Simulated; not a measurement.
# How far is this LiO from the hull?

These are results of DFT PBE, scalar-relativistic, plane waves, PAW, not measurements. All cells share a 420 eV cutoff and Γ-centred k meshes spaced at most about 0.3 Å⁻¹ (2π included). No spin polarisation.

The zero of energy is the elements' standard structures at the same level (O₂ as a molecule); no fitted shifts are applied.

All energies are static (0 K, no zero-point motion).

The competitors are the elements and 4 reference phases of this chemical system (from databases or known types: Li2O, LiO, LiO2, LiO8), relaxed at the same level; some compounds that the Crystallography Open Database lists (LiO3) aren't among them, so the margin is a lower bound.

The candidate was reached from: a relaxed cell, shaken at random and relaxed again. Only a and b repeat, and vacuum parts the sheet from its images along c.

```yaml
crystal:
  periodic: [true, true, false]
  lattice:
    - [6.47919, -0.25610, 0.00000]
    - [-1.73366, 2.99974, 0.00000]
    - [0.00000, 0.00000, 29.82934]
  atoms:
    - { symbol: Li, position: [0.21018, 0.71020, 0.27316] }
    - { symbol: Li, position: [0.71018, 0.71020, 0.27316] }
    - { symbol: Li, position: [0.28982, 0.28980, 0.33027] }
    - { symbol: Li, position: [0.78982, 0.28980, 0.33027] }
    - { symbol: O, position: [0.05661, 0.05665, 0.27824] }
    - { symbol: O, position: [0.55661, 0.05666, 0.27824] }
    - { symbol: O, position: [0.44339, 0.94334, 0.32520] }
    - { symbol: O, position: [0.94339, 0.94335, 0.32520] }
```

Question: Where does it stand against these competitors?

Answer: Not the lowest form: another structure of the same formula lies lower. Its formation energy is -1.335 eV/atom. The lowest competing phase at this composition is this:

| phase | space group | source | share of atoms | ΔE_f (eV/atom) |
| --- | --- | --- | --- | --- |
| LiO | P6_3/mmc (No. 194) | COD | 1.0000 | -1.409 |

The candidate lies 74 meV/atom above this phase. Its margin to the true hull is at least that. The rivals are bulk phases, so the margin includes the cost of making a free sheet. Checks: phonons real on a 2×2×1 q mesh, imaginary between its points (to 11i cm⁻¹, which can come from the interpolation). It holds O–O pairs (shortest 1.53 Å, as in peroxide).
